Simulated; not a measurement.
A starting guess for In2Au:

```
CELL_PARAMETERS angstrom
      0.00000     4.28116     4.28116
      4.28116     0.00000     4.28116
      4.28116     4.28116     0.00000
ATOMIC_POSITIONS crystal
  In 0.62500 0.62500 0.62500
  In 0.12500 0.62500 0.62500
  In 0.62500 0.12500 0.62500
  In 0.62500 0.62500 0.12500
  Au 0.25000 0.25000 0.25000
  Au 0.00000 0.00000 0.00000
```

Problem. What pressure does PBEsol in a plane-wave PAW code find here?

Solution. -3.8 GPa.

Problem. Cell and atoms are relaxed under the start's symmetry. What changes?

Solution. The volume shrinks by 9.3 % and the energy changes by -32 meV/atom; space group Fd-3m. Structure at the end of this first relaxation, on a coarse k-mesh:
```
CELL_PARAMETERS angstrom
      0.00000     4.14473     4.14473
      4.14473     0.00000     4.14473
      4.14473     4.14473     0.00000
ATOMIC_POSITIONS crystal
  In 0.62500 0.62500 0.62500
  In 0.12500 0.62500 0.62500
  In 0.62500 0.12500 0.62500
  In 0.62500 0.62500 0.12500
  Au 0.25000 0.25000 0.25000
  Au 0.00000 0.00000 0.00000
```

A made-up cell: these elements were put on the sites of a structure type; neither database checked (COD, Materials Project) lists it. COD files the formula under space group No. 225, so this cell is another polymorph or a model. Whether it is the stable phase at ambient conditions was not checked. The PBEsol relaxation kept the symmetry of its start; whether a distortion lowers the energy is not shown. Spin–orbit coupling is left out wherever it is not named.

Potentials: the earlier of the program's two PAW sets. The files were generated under PBE; for other functionals the program regenerates the frozen cores, and for LDA and PBEsol the local potential too.
